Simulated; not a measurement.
C (graphite), relaxed with PBE (plane waves, PAW): a = b = 2.466 Å, c = 8.663 Å, α = β = 90.00°, γ = 120.00°.

### Question
The same phase is relaxed and computed with PBE+D3(BJ) in the same code. What is the cell now?

### Answer
a = b = 2.4649 Å, c = 6.7551 Å, α = β = 90.00°, γ = 120.00°.

Relaxed far from the usual cell of the phase: C, graphite with PBE. Weakly bound layers, chains or molecules computed without a dispersion correction, so cells and soft constants are ill determined: C, graphite with PBE. All cells were relaxed under the symmetry of their starts (and spin orders); stability against distortions was not tested throughout.

Potentials: the later of the program's two PAW sets.

The program is a plane-wave DFT code.
